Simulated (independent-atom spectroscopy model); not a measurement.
Ion backscattering of BaSrSn₂O₆

Material: BaSrSn₂O₆, density 6.501 g/cm³ (from a DFT-relaxed cell). Calculated for a thin film: kinematic factor at the mean atomic weight, Rutherford cross section in the laboratory frame with L'Ecuyer screening, area = atoms × cross section. Energy loss, isotope splitting and nuclear resonances are left out, resolution is ideal, and atoms about as light as the ion give no peak.

Conditions: 2 MeV ⁴He ions, scattering angle 150°.

```
energy (keV)  assignment  relative intensity  kinematic factor  cross section (b/sr)
         770           O                 6.9            0.3848                0.0850
        1686          Sr                28.9            0.8431                  2.13
        1763          Sn               100.0            0.8817                  3.68
        1794          Ba                62.7            0.8969                  4.61
```
